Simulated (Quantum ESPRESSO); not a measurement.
# Planted mistakes on one cell of PSiF3O3

Calculated results; nothing here was measured. They come from pw.x of Quantum ESPRESSO 7.5, a plane-wave density functional program, with PseudoDojo standard norm-conserving files (v0.5 for PBE, v0.4.1 for LDA and PBEsol). The cells are made up: elements, strain and atom displacements were drawn at random, and nothing was relaxed. There is no spin polarisation, spin-orbit coupling or dispersion term.

The cell has 9 sites of a quartz lattice. Sites 1 to 3 hold empty P Si; sites 4 to 9 hold F O O F O F. Cell vectors in Å: (5.019, 0.001, -0.025); (-2.509, 4.315, 0.022); (-0.028, 0.012, 5.646). Settings: PBE, cutoff 1143 eV, 5 x 5 x 4 k mesh shifted by half a step, Fermi-Dirac smearing of 0.025 eV.

The intended run has a self-consistency threshold of 1e-07 eV, a smearing term of 0.000 eV, a pressure of -8.14 GPa and 13 iterations. Each further run changes one thing: all lengths scaled by 1.0163; atoms of sites 2 and 3 exchanged; cutoff 620 eV; files of PBEsol; k mesh 2 x 2 x 2; one electron removed; smearing 0.58 eV; threshold 0.1 eV. A coarse mesh keeps the shift, and a charged cell sits in a uniform background.

```
run  change of free energy (eV)  smearing term -TS (eV)  change of P (GPa)  largest change of a force component (eV/Å)  iterations
  A                       9.802                   0.000             -54.16                                       0.182          13
  B                       0.010                   0.000              -0.27                                       0.315           6
  C                      -1.405                  -0.013             -11.91                                       5.547          13
  D                       0.371                   0.000              -3.21                                       0.700          14
  E                       0.005                   0.000              -0.02                                       0.043          13
  F                      12.127                   0.000              -2.38                                       0.226          13
  G                       3.782                  -0.013               7.96                                       4.123          18
  H                      -0.360                  -0.987               2.46                                       1.573          13
```

A rerun of the intended cell at 1437 eV and k mesh 7 x 7 x 6 moved values by no more than 0.003 eV in the cell's energy, 0.03 GPa in stress and 0.002 eV/Å in force.

Question: which change belongs to which run?

## Worked reading

Run B has the fewest iterations, as a run stopped early does. Run H has the largest smearing term, as wide smearing gives. Run A has a higher energy and the largest fall in pressure, as too small a basis gives. Run D changes the volume by a factor of 1.0497; minus its pressure change over the logarithm of that factor, 66 GPa, is a rough bulk modulus with clamped atoms. Energies from files of another functional, or of a charged cell, have another zero and say nothing on stability; the pressure of a charged cell rests on the program's zero of potential too.

## Key

```
run,change
A,cutoff 620 eV
B,threshold 0.1 eV
C,one electron removed
D,all lengths scaled by 1.0163
E,k mesh 2 x 2 x 2
F,files of PBEsol
G,atoms of sites 2 and 3 exchanged
H,smearing 0.58 eV
```